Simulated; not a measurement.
Input file for the program:

Input:
```yaml
crystal:
  lattice:
    - [11.7240795742, 0.0, 0.0]
    - [0.0, 14.4969410536, 0.0]
    - [0.0, 0.0, 3.4362810681]
  atoms:
    - { symbol: Ti, position: [0.3554556892, 0.5205796955, 0.5] }
    - { symbol: Ti, position: [0.6445443108, 0.4794203045, 0.5] }
    - { symbol: Ti, position: [0.8554556892, 0.9794203045, 0.0] }
    - { symbol: Ti, position: [0.1445443108, 0.0205796955, 0.0] }
    - { symbol: Ti, position: [0.8859805206, 0.4258900595, 0.0] }
    - { symbol: Ti, position: [0.1140194794, 0.5741099405, 0.0] }
    - { symbol: Ti, position: [0.3859805206, 0.0741099405, 0.5] }
    - { symbol: Ti, position: [0.6140194794, 0.9258900595, 0.5] }
    - { symbol: Ti, position: [0.913075583, 0.5765441553, 0.5] }
    - { symbol: Ti, position: [0.086924417, 0.4234558447, 0.5] }
    - { symbol: Ti, position: [0.413075583, 0.9234558447, 0.0] }
    - { symbol: Ti, position: [0.586924417, 0.0765441553, 0.0] }
    - { symbol: Ti, position: [0.9710399704, 0.1088278118, 0.5] }
    - { symbol: Ti, position: [0.0289600296, 0.8911721882, 0.5] }
    - { symbol: Ti, position: [0.4710399704, 0.3911721882, 0.0] }
    - { symbol: Ti, position: [0.5289600296, 0.6088278118, 0.0] }
    - { symbol: Ti, position: [0.1868737173, 0.7944527908, 0.0] }
    - { symbol: Ti, position: [0.8131262827, 0.2055472092, 0.0] }
    - { symbol: Ti, position: [0.6868737173, 0.7055472092, 0.5] }
    - { symbol: Ti, position: [0.3131262827, 0.2944527908, 0.5] }
    - { symbol: Ti, position: [0.0930042319, 0.2618538925, 0.0] }
    - { symbol: Ti, position: [0.9069957681, 0.7381461075, 0.0] }
    - { symbol: Ti, position: [0.5930042319, 0.2381461075, 0.5] }
    - { symbol: Ti, position: [0.4069957681, 0.7618538925, 0.5] }
    - { symbol: Se, position: [0.312170708, 0.6499649195, 0.0] }
    - { symbol: Se, position: [0.687829292, 0.3500350805, 0.0] }
    - { symbol: Se, position: [0.812170708, 0.8500350805, 0.5] }
    - { symbol: Se, position: [0.187829292, 0.1499649195, 0.5] }
    - { symbol: Se, position: [0.5662084414, 0.7942123492, 0.0] }
    - { symbol: Se, position: [0.4337915586, 0.2057876508, 0.0] }
    - { symbol: Se, position: [0.0662084414, 0.7057876508, 0.5] }
    - { symbol: Se, position: [0.9337915586, 0.2942123492, 0.5] }
    - { symbol: Se, position: [0.7457845732, 0.086350908, 0.5] }
    - { symbol: Se, position: [0.2542154268, 0.913649092, 0.5] }
    - { symbol: Se, position: [0.2457845732, 0.413649092, 0.0] }
    - { symbol: Se, position: [0.7542154268, 0.586350908, 0.0] }
kpoints:
  mp_grid: { grid: [4, 3, 12] }
  band_path:
    path:
      - [[0.0, 0.0, 0.0], [0.5, 0.0, 0.0], [0.5, 0.5, 0.0], [0.0, 0.5, 0.0], [0.0, 0.0, 0.0], [0.0, 0.0, 0.5], [0.5, 0.0, 0.5], [0.5, 0.5, 0.5], [0.0, 0.5, 0.5], [0.0, 0.0, 0.5]]  # Γ-X-S-Y-Γ-Z-U-R-T-Z
      - [[0.5, 0.0, 0.0], [0.5, 0.0, 0.5]]  # X-U
      - [[0.0, 0.5, 0.0], [0.0, 0.5, 0.5]]  # Y-T
      - [[0.5, 0.5, 0.0], [0.5, 0.5, 0.5]]  # S-R
    npoints: 5
hamiltonian:
  xc: r2scan
  pseudopotentials: { kind: paw }
scf:
  n_extra_bands: 40
  convergence: { dr2_threshold: 0.0000000001 }
  occupations: { method: gaussian, width: 0.05 }
checkpoint: { write: metal.run }
output:
  forces: true
  stress: true
  eigenvalues: true
  cutoff_correction: 700 eV
  dos:
    e_range: [-15.0, 12.0]
    de: 0.05
    nscf_kmesh: { grid: [6, 5, 18] }
    projected: { site_lists: { cell: [Se, Ti] } }
```

Output (shortened):

```
Pseudopotential: Ti, paw, valence charge 12
Pseudopotential: Se, paw, valence charge 16
Functional definition: r2SCAN
Crystal: 36 atoms, lattice volume = 584.042 Å³
Basis set: ecut = 500 eV, 14851 PW (Γ), exchange–correlation on 360×432×108 points (64 copies of the dense FFT grid, shifted against one another)
Bands: 280, of which v1, the nominal top of the filled ones, is band 240 counted from 1 (239 counted from 0)
Symmetry: 8 space group operations
Space group: Pnnm (ITA 58), of the structure as read, at distance tolerance 8.4e-5 Å
k-points: 42 of 144
SCF iter   1: F=—  HF=-125875.156511 eV  |F-HF|=—  |Δ(HF+E_count)|=         —  Δρ=1.41e-2  dr2=1.21e0  dr2_τ=3.64e-1  ethr=1.77e-3  ⟨swp⟩=5.7  Hψ=44410  notcnv=0  defer=25
preconditioner: auto → Kerker (q_TF=auto, 2.641 Å⁻¹)
SCF iter   2: F=—  HF=-125876.159609 eV  |F-HF|=—  |Δ(HF+E_count)|=    1.00e0  Δρ=6.15e-3  dr2=2.69e-1  dr2_τ=2.09e-2  ethr=2.52e-4  ⟨swp⟩=3.0  Hψ=20778  notcnv=0  defer=1323
SCF iter   3: F=—  HF=-125876.175297 eV  |F-HF|=—  |Δ(HF+E_count)|=   1.57e-2  Δρ=4.65e-3  dr2=1.97e-1  dr2_τ=1.09e-2  ethr=5.60e-5  ⟨swp⟩=2.1  Hψ=13444  notcnv=0  defer=1323
SCF iter   4: F=—  HF=-125876.173448 eV  |F-HF|=—  |Δ(HF+E_count)|=   1.85e-3  Δρ=2.13e-3  dr2=2.68e-2  dr2_τ=1.78e-3  ethr=4.10e-5  ⟨swp⟩=2.0  Hψ=12492  notcnv=0  defer=1323
SCF iter   5: F=—  HF=-125876.181423 eV  |F-HF|=—  |Δ(HF+E_count)|=   7.98e-3  Δρ=6.40e-4  dr2=4.19e-3  dr2_τ=9.97e-5  ethr=5.59e-6  ⟨swp⟩=2.0  Hψ=13817  notcnv=0  defer=1323
SCF iter   6: F=—  HF=-125876.181701 eV  |F-HF|=—  |Δ(HF+E_count)|=   2.78e-4  Δρ=4.68e-4  dr2=2.37e-3  dr2_τ=1.05e-4  ethr=8.72e-7  ⟨swp⟩=3.0  Hψ=19895  notcnv=0  defer=1323
SCF iter   7: F=—  HF=-125876.181606 eV  |F-HF|=—  |Δ(HF+E_count)|=   9.51e-5  Δρ=1.63e-4  dr2=2.93e-4  dr2_τ=1.28e-5  ethr=4.93e-7  ⟨swp⟩=2.0  Hψ=12307  notcnv=0  defer=1323
SCF iter   8: F=—  HF=-125876.181622 eV  |F-HF|=—  |Δ(HF+E_count)|=   1.67e-5  Δρ=8.41e-5  dr2=7.30e-5  dr2_τ=2.25e-6  ethr=6.10e-8  ⟨swp⟩=2.0  Hψ=13162  notcnv=0  defer=1317
SCF iter  19: F=-125876.181474 eV  HF=-125876.181474 eV  |F-HF|=1.02e-10  |Δ(HF+E_count)|=  4.37e-11  Δρ=9.12e-8  dr2=8.75e-11  dr2_τ=4.42e-12  ethr=1.00e-12  ⟨swp⟩=10.2  Hψ=48403  notcnv=0
SCF 1 converged in 19 iterations: F = -125876.181474 eV  dr2 = 8.75e-11
NSCF: frozen V_eff on 64 k-points
NSCF: frozen V_eff on 120 k-points
concurrent solve slots capped 8 → 7: at 8 slots the entry's largest phase would hold 20.14 GiB against the 19.64 GiB of host memory that it is priced against …
the eigensolver's widest matrix products are made a tile of their output at a time, on all their threads, and a slot's buffer for their partial sums shrinks …
SCF converged after 19 iterations
Free energy (F): -125876.181474 eV
Harris-Foulkes:  -125876.181474 eV  (|F-HF|=1.02e-10)
Internal energy: -125876.154922 eV  (E = F + TS)
E sigma→0 (E₀):  -125876.168198 eV
Entropy (-TS):   -0.026552 eV (-0.738 meV/atom)
Estimated correction to a cutoff of 700 eV: -0.070985 eV
Fermi energy:    15.225311 eV
--- Per-component energies (eV) ---
  E_band       = -7404.318422
  E_kinetic    = 8040.207499
  E_local      = -43227.564953  (includes V_loc(G=0)·N_el)
  E_nonlocal   = -6935.826332
  E_hartree    = 20410.007430
  E_xc         = -3444.128237
  E_vxc        = -4505.446450  (∫ρ·V_xc dr)
  E_paw        = -48486.649389  (= ΣΔE_a)
  E_vpaw       = -1878.023633  (= ΣTr[D̂ρ^β])
  E_aug_tail   = -0.000432  (compensation charges beyond the density's cutoff)
  E_vtau       = 282.321008  (kinetic-family band-sum trace: ∫τ·v_τ [+ j·A + Jᵃ·Aᵃ] dr)
  E_ewald      = -52204.940295
  E_core_change = -27.260215  (= ΣΔE_core)
  E_smearing   = -0.026552  (= −TS)
  E_closure    =  0.000000  (closes the sum)
  Σ components = -125876.181474   (vs F -125876.181474, Δ=0.00e0)
  [band-id]    e_kinetic+e_local+e_nonlocal+2·e_hartree+e_vxc+e_vpaw+e_augmentation_tail+e_vtau = -7404.318432   (vs E_band -7404.318422, Δ=-9.60e-6)
--- Forces (eV/Å), atoms counted from 1 ---
  atom   1  Ti    -0.00087488     0.00102687     0.00000000
  atom   2  Ti     0.00087488    -0.00102687     0.00000000
  atom   3  Ti    -0.00087488    -0.00102687     0.00000000
  atom   4  Ti     0.00087488     0.00102687     0.00000000
  atom   5  Ti     0.00019061    -0.00168322     0.00000000
  atom   6  Ti    -0.00019061     0.00168322     0.00000000
  atom   7  Ti     0.00019061     0.00168322     0.00000000
  atom   8  Ti    -0.00019061    -0.00168322     0.00000000
  atom   9  Ti    -0.00051760    -0.00080582     0.00000000
  atom  10  Ti     0.00051760     0.00080582     0.00000000
  atom  11  Ti    -0.00051760     0.00080582     0.00000000
  atom  12  Ti     0.00051760    -0.00080582     0.00000000
  atom  13  Ti    -0.00034395     0.00029714     0.00000000
  atom  14  Ti     0.00034395    -0.00029714     0.00000000
  atom  15  Ti    -0.00034395    -0.00029714     0.00000000
  atom  16  Ti     0.00034395     0.00029714     0.00000000
  atom  17  Ti    -0.00006763     0.00021372     0.00000000
  atom  18  Ti     0.00006763    -0.00021372     0.00000000
  atom  19  Ti    -0.00006763    -0.00021372     0.00000000
  atom  20  Ti     0.00006763     0.00021372     0.00000000
  atom  21  Ti     0.00105331    -0.00091193     0.00000000
  atom  22  Ti    -0.00105331     0.00091193     0.00000000
  atom  23  Ti     0.00105331     0.00091193     0.00000000
  atom  24  Ti    -0.00105331    -0.00091193     0.00000000
  atom  25  Se     0.00122922    -0.00036398     0.00000000
  atom  26  Se    -0.00122922     0.00036398     0.00000000
  atom  27  Se     0.00122922     0.00036398     0.00000000
  atom  28  Se    -0.00122922    -0.00036398     0.00000000
  atom  29  Se     0.00004757     0.00290053     0.00000000
  atom  30  Se    -0.00004757    -0.00290053     0.00000000
  atom  31  Se     0.00004757    -0.00290053     0.00000000
  atom  32  Se    -0.00004757     0.00290053     0.00000000
  atom  33  Se    -0.00121033     0.00229927     0.00000000
  atom  34  Se     0.00121033    -0.00229927     0.00000000
  atom  35  Se    -0.00121033    -0.00229927     0.00000000
  atom  36  Se     0.00121033     0.00229927     0.00000000
  max |Σ_I F_I| component: 4.34e-19 eV/Å
--- Stress (GPa, compression-positive) ---
        0.006398       0.000000       0.000000
        0.000000      -0.005324       0.000000
        0.000000       0.000000       0.009923
  P = ⅓ Tr σ = 0.0037 GPa (0.037 kbar)
--- Band table (eV; the first three rows and the last of 42) ---
  k-point 0: bands = ["-44.2709", "-44.2708", "-44.2637", "-44.2637", "-44.2076", "-44.2074", "-44.2067", "-44.2064", "-44.1462", "-44.1461", "-44.1367", "-44.1366", "-44.1104", "-44.1104", "-44.1094", "-44.1093", "-43.9148", "-43.9147", "-43.9135", …
  k-point 1: bands = ["-44.2702", "-44.2701", "-44.2633", "-44.2633", "-44.2071", "-44.2068", "-44.2062", "-44.2059", "-44.1453", "-44.1452", "-44.1363", "-44.1362", "-44.1099", "-44.1098", "-44.1089", "-44.1088", "-43.9149", "-43.9148", "-43.9134", …
  k-point 2: bands = ["-44.2682", "-44.2681", "-44.2622", "-44.2622", "-44.2054", "-44.2053", "-44.2047", "-44.2045", "-44.1430", "-44.1430", "-44.1352", "-44.1351", "-44.1084", "-44.1083", "-44.1076", "-44.1075", "-43.9154", "-43.9153", "-43.9130", …
  k-point 41: bands = ["-44.2601", "-44.2601", "-44.2576", "-44.2576", "-44.1988", "-44.1988", "-44.1988", "-44.1988", "-44.1334", "-44.1334", "-44.1307", "-44.1307", "-44.1020", "-44.1020", "-44.1020", "-44.1020", "-43.9173", "-43.9173", "-43.9115", …
```

Cost: very roughly 60 core-minutes on shared cores.

The workflow started from a Materials Project entry (that database holds measured and hypothetical structures alike); the Crystallography Open Database files this formula in space group No. 58, but the cells were not matched. Whether it is the stable phase at ambient conditions was not checked. The cell was relaxed with r²SCAN under the symmetry of its start; whether a distortion lowers the energy is not shown. No spin polarisation was allowed. Scalar-relativistic: spin–orbit coupling is off unless named, which matters more the heavier the elements.

Potentials: the later of the program's two PAW sets.

The program is a plane-wave DFT code.
